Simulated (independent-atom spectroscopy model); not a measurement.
# Angle-resolved photoemission from 0.58 nm GaAs on Al₂O₃

Model calculation of the angle-resolved photoelectron peak ratio of a uniform film on a substrate, with effective attenuation lengths from TPP-2M inelastic mean free paths (nominal band gaps) corrected for elastic scattering by the single-scattering albedo, Dirac-Hartree-Slater cross sections, magic-angle geometry in the dipole approximation. Angles are from the surface normal. Film GaAs (4.69 g/cm³) on Al₂O₃ (3.95 g/cm³), photon energy 5414.7 eV, peaks As 2p3/2 (film) and Al 1s (substrate).

Attenuation lengths: 6.59 nm for the film peak in the film, 6.25 nm for the substrate peak in the film and 6.94 nm in the substrate.

The ratio is R = R∞·[1 − exp(−d/(L_f cos θ))]/exp(−d/(L_s cos θ)), with L_f and L_s the first two lengths and R∞ = 0.5808 the ratio of the bulk signals, which holds the third.

```
emission angle (°)  film/substrate ratio
                 0                0.0537
                10                0.0546
                20                0.0573
                30                0.0625
                40                0.0712
                45                0.0775
                50                0.0859
                55                0.0971
```
